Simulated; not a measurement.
A starting guess for In₂Pt:

```yaml
crystal:
  lattice:
    - [0.00000, 3.18200, 3.18200]
    - [3.18200, 0.00000, 3.18200]
    - [3.18200, 3.18200, 0.00000]
  atoms:
    - { symbol: Pt, position: [0.00000, 0.00000, 0.00000] }
    - { symbol: In, position: [0.25000, 0.25000, 0.25000] }
    - { symbol: In, position: [0.75000, 0.75000, 0.75000] }
```

**Question.** What pressure does plane-wave PAW PBEsol find here?

**Answer.** 0.4 GPa.

**Question.** Cell and atoms are relaxed under the start's symmetry. What changes?

**Answer.** The volume grows by 0.3 % and the energy changes by 0 meV/atom; space group Fm-3m. Structure at the end of this first relaxation, on a coarse k-mesh:
```yaml
crystal:
  lattice:
    - [0.00000, 3.18562, 3.18562]
    - [3.18562, 0.00000, 3.18562]
    - [3.18562, 3.18562, 0.00000]
  atoms:
    - { symbol: Pt, position: [0.00000, 0.00000, 0.00000] }
    - { symbol: In, position: [0.25000, 0.25000, 0.25000] }
    - { symbol: In, position: [0.75000, 0.75000, 0.75000] }
```

The workflow started from an entry of the Crystallography Open Database (COD). Whether it is the stable phase at ambient conditions was not checked. Symmetry was held in the PBEsol relaxation; its stability against distortions is not shown here. No spin polarisation was allowed. Scalar-relativistic: spin–orbit coupling is off unless named, which matters more the heavier the elements.

Potentials: the later of the program's two PAW sets.
